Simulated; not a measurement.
Stress against strain in TiTc

```
CELL_PARAMETERS angstrom
3.11000 0.00000 0.00000
0.00000 3.11000 0.00000
0.00000 0.00000 3.11000
ATOMIC_POSITIONS crystal
Ti 0.50000 0.50000 0.50000
Tc 0.00000 0.00000 0.00000
```

Atom numbers follow the list: Ti1, Tc2.

The geometry is COD entry 1527274, unchecked; take it as a test cell.

Spin polarisation is left out, and whether a magnetic state lies lower isn't shown here.

Level of theory: DFT, PBEsol, all-electron LAPW, scalar-relativistic.

Settings: a Γ-centred 12×12×12 k mesh, Fermi–Dirac smearing of 0.08 eV, basis error target 0.25 meV/atom, no spin polarisation.

The strain is applied along the Cartesian axes of the cell as listed (the other components stay zero). Fractional coordinates are held (clamped ions).

σ is the change of stress from the unstrained cell, whose pressure is -8.12 GPa (positive in compression); in σ tension is positive, so slopes are stress–strain coefficients at that pressure. In a metal the k mesh adds noise.

Only quantities that a quadratic follows smoothly over the whole series are listed; rougher ones are left out.

```csv
εzz,σzz (GPa),σxx (GPa)
-0.0200,-7.11,-2.41
-0.0100,-3.43,-1.17
0.0000,0.00,0.00
0.0200,6.13,2.18
```

(1) Fit the series and read off the stiffness at zero strain.

(2) One run, at εzz = 0.0100, is withheld. Predict its row.

Results:

(1) Least-squares fits y = p0 + p1 x + p2 x² to the rows give σzz (GPa): p1 = 331, p2 = -1200; σxx (GPa): p1 = 115, p2 = -290. So C11 = 331 GPa and C12 = 115 GPa, which gives B = (C11 + 2 C12)/3 = 187 GPa.

(2) The fits give 3.19, 1.12; the run gave 3.18, 1.12.

Cost: 5 timed runs behind this (inputs of 2 atoms) needed 21 to 75 s of wall time each (median 74 s), on one thread of Arm Neoverse V2 or Intel Xeon 6975P-C (Granite Rapids). Launch command: `dft run input.yaml --threads 1 --pin off --max-ram 3072MiB --backend cpu --events-out ev --progress --plain --runs-dir out`. The hosts were shared, so the times are rough. The program was a development build.
